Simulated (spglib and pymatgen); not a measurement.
SnP in Fm-3m

Space group Fm-3m (No. 225); a = b = c = 5.559 Å, α = β = γ = 90.00°

```json
[
 {"atom": "Sn", "site": "4b", "symmetry": "m-3m", "x": "0.5000", "y": "0.5000", "z": "0.5000"},
 {"atom": "P", "site": "4a", "symmetry": "m-3m", "x": "0.0000", "y": "0.0000", "z": "0.0000"}
]
```

**Question.** Decompose the zone-centre vibrations into irreducible representations and say which are IR or Raman active.

**Answer.** Point group m-3m, 2 atoms in the primitive cell, 6 modes. Γ = 2T1u. Acoustic: T1u. IR active: T1u. Raman active: none. Silent: none. (Labels as in phonopy's character tables, standard setting.)

Coordinates from mp-475 of the Materials Project (computed, not measured). Worked out with spglib and pymatgen to 0.01 Å.
